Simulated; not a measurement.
Consider the following.

Li$_{2}$S:
```
Li2S
1.0
    0.00000     2.84519     2.84519
    2.84519     0.00000     2.84519
    2.84519     2.84519     0.00000
Li S
2 1
Direct
  0.25000   0.25000   0.25000
  0.75000   0.75000   0.75000
  0.00000   0.00000   0.00000
```

This is the r²SCAN-relaxed structure.

Task: All from the unnamed program at the r²SCAN level (PAW), unless another level is named. Estimate the Bader charges.

Result: Li +0.88, S -1.76 e.

Space group Fm-3m (anti-fluorite). Symmetry was held in the r²SCAN relaxation.

Potentials: the later of the program's two PAW sets.
